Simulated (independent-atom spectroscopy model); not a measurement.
## Electron backscattering and penetration of Sr₂CrO₄

Material: Sr₂CrO₄, density 5.381 g/cm³ (from a DFT-relaxed cell). Monte Carlo simulation with 6000 electron tracks, free-atom Dirac elastic cross sections and the Joy-Luo stopping power; no straggling, secondaries or channelling.

Input settings:

```yaml
task: "sem"
elements: ["Sr", "Cr", "O"]
counts: [2, 1, 4]
density: 5.381   # g/cm^3
beam_energy: [7, 20, 25]   # keV
tilt: 45   # deg
```

Beam tilt 45° from the normal.

| beam (keV) | backscatter coefficient | mean exit energy / beam energy | depth holding 99 % of tracks (nm) | median deposition depth (nm) | radius holding 90 % of exits (nm) |
| --- | --- | --- | --- | --- | --- |
| 7 | 0.38 | 0.71 | 280 | 79 | 180 |
| 20 | 0.39 | 0.73 | 1600 | 460 | 1000 |
| 25 | 0.40 | 0.73 | 2300 | 670 | 1400 |

Run: 1.4 s of CPU time on 1 thread of Intel(R) Xeon(R) Processor @ 2.60GHz (shared host), peak memory 0.87 GiB.
